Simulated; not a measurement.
A plane-wave DFT run (scalar-relativistic PAW potentials unless the input names others): input and command.

```yaml
crystal:
  lattice:
    - [3.9469502518, 0.0, 0.0]
    - [0.0, 3.9469502518, 0.0]
    - [0.0, 0.0, 3.9469502518]
  atoms:
    - { symbol: Ca, position: [0.0, 0.0, 0.0] }
    - { symbol: Sc, position: [0.5, 0.5, 0.5] }
basis:
  ecutwfc: 420
kpoints:
  mp_grid: { grid: [10, 10, 10] }
hamiltonian:
  xc: pbe
  hubbard: { sites: [{ species: Sc, l: d, u_eff: 40.0 }] }
scf:
  occupations: { method: gaussian, width: 0.1 }
  max_iter: 60
output:
  forces: true
  eigenvalues: true
  stress: true
```

```bash
dft run input.yaml --threads 1 --pin off --max-ram 1331MiB --backend cpu --events-out ev --progress --plain --runs-dir out
```

Abridged log:
```
Basis set: ecut = 420 eV, 1213 PW (Γ), exchange–correlation on 54×54×54 points (8 copies of the dense FFT grid, shifted against one another)
Bands: 15, of which v1, the nominal top of the filled ones, is band 11 counted from 1 (10 counted from 0)
Symmetry: 48 space group operations
k-points: 56 of 1000
SCF iter   1: F=—  HF=-3946.414077 eV  |F-HF|=—  |Δ(HF+E_count)|=         —  Δρ=6.23e-2  dr2=5.97e0  ethr=3.10e-3  ⟨swp⟩=8.8  Hψ=6805  notcnv=0
SCF iter   2: F=—  HF=-3946.186001 eV  |F-HF|=—  |Δ(HF+E_count)|=   2.28e-1  Δρ=3.43e-2  dr2=1.95e0  ethr=3.10e-3  ⟨swp⟩=3.4  Hψ=2409  notcnv=0
SCF iter   3: F=—  HF=-3945.848026 eV  |F-HF|=—  |Δ(HF+E_count)|=   3.38e-1  Δρ=1.12e-2  dr2=1.84e-1  ethr=3.10e-3  ⟨swp⟩=3.8  Hψ=2061  notcnv=0
SCF iter   4: F=—  HF=-3945.774745 eV  |F-HF|=—  |Δ(HF+E_count)|=   7.33e-2  Δρ=2.89e-3  dr2=9.00e-3  ethr=8.75e-4  ⟨swp⟩=3.2  Hψ=1785  notcnv=0  defer=1
SCF iter   5: F=—  HF=-3945.773182 eV  |F-HF|=—  |Δ(HF+E_count)|=   1.56e-3  Δρ=7.19e-4  dr2=2.69e-4  ethr=4.28e-5  ⟨swp⟩=3.0  Hψ=1651  notcnv=0  defer=1
SCF iter   6: F=—  HF=-3945.773110 eV  |F-HF|=—  |Δ(HF+E_count)|=   7.22e-5  Δρ=1.86e-4  dr2=1.77e-5  ethr=1.28e-6  ⟨swp⟩=2.9  Hψ=1569  notcnv=0  defer=1
SCF iter   7: F=—  HF=-3945.773113 eV  |F-HF|=—  |Δ(HF+E_count)|=   2.87e-6  Δρ=7.35e-5  dr2=3.00e-6  ethr=8.43e-8  ⟨swp⟩=2.7  Hψ=1537  notcnv=0  defer=1
SCF iter   8: F=-3945.773112 eV  HF=-3945.773112 eV  |F-HF|=1.39e-9  |Δ(HF+E_count)|=   8.18e-7  Δρ=9.95e-6  dr2=8.28e-8  ethr=4.76e-10  ⟨swp⟩=7.9  Hψ=6482  notcnv=0
SCF 1 converged in 8 iterations: F = -3945.773112 eV  dr2 = 8.28e-8
SCF converged after 8 iterations
Free energy (F): -3945.773112 eV
Harris-Foulkes:  -3945.773112 eV  (|F-HF|=1.39e-9)
Internal energy: -3945.768205 eV  (E = F + TS)
E sigma→0 (E₀):  -3945.770658 eV
Entropy (-TS):   -0.004907 eV (-2.453 meV/atom)
Fermi energy:    9.415124 eV
--- Forces (eV/Å), atoms counted from 1 ---
  atom   1  Ca     0.00000000     0.00000000     0.00000000
  atom   2  Sc     0.00000000     0.00000000     0.00000000
--- Stress (GPa, compression-positive) ---
       20.385276       0.000000       0.000000
        0.000000      20.385276       0.000000
        0.000000       0.000000      20.385276
  P = ⅓ Tr σ = 20.3853 GPa (203.853 kbar)
Occupation matrices written to <dir>
```

Problem. Find the fault.

Solution. The fault is an enormous or negative U (hamiltonian.hubbard: not typed → {"sites": [{"species": "Sc", "l": "d", "u_eff": 40.0}]}, the first being the value of the sound run). Setting it back cures it. The run converged all the same, with an energy at zero smearing 3.1 eV/atom above the reference's (the Hamiltonian itself differs), pressure 20.39 GPa, largest force 0.000 eV/Å, no gap on the mesh, so convergence alone doesn't show that an input is right. A reference run from the same start on usual settings converged with pressure 0.80 GPa, largest force 0.000 eV/Å, no gap on the mesh.

Run times: of two timed runs behind this (inputs of 2 atoms), the shorter took 3.5 s of wall time and the longer 6.3 s, on one thread (processor not recorded). Of these: PBE single point, 3.5 s. The program was a development build.
